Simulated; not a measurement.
**Ca₄Sb₂O: computed property card**

Ca₄Sb₂O:
```
Ca4Sb2O
1.0
   -2.34288     2.34288     8.16186
    2.34288    -2.34288     8.16186
    2.34288     2.34288    -8.16186
Ca Sb O
4 2 1
Cartesian
  0.00000   0.00000  10.86252
  0.00000   0.00000   5.46120
  2.34288   0.00000   0.00000
  0.00000   2.34288   0.00000
  0.00000   0.00000  14.05166
  0.00000   0.00000   2.27207
  0.00000   0.00000   8.16186
```

Space group I4/mmm (No. 139); conventional cell a = b = 4.6858 Å, c = 16.3237 Å, α = β = γ = 90.00°.

Method: plane-wave PAW HSE06. The cell and atoms are relaxed at this level. Other levels are named where they apply.

**Cell and energy**

Volume per atom: 25.60 Å³
Density: 3.89 g/cm³

**Electronic structure**

Band gap: 1.57 eV (indirect)
Valence-band maximum: at Γ
Conduction-band minimum: at M
Smallest direct gap on the standard path: 1.87 eV

The first step of the workflow began from a Materials Project structure, measured or hypothetical; the Crystallography Open Database files this formula in space group No. 139, but the cells were not matched. Whether it is the stable phase at ambient conditions was not checked. Symmetry was held in the HSE06 relaxation; whether a distortion lowers the energy is not shown. The hybrid was solved on a coarse mesh, the path and, where they were found, the r²SCAN edge points; its band edges are the extreme levels among these. Spin–orbit coupling is left out wherever it is not named.

Potentials: the later of the program's two PAW sets.
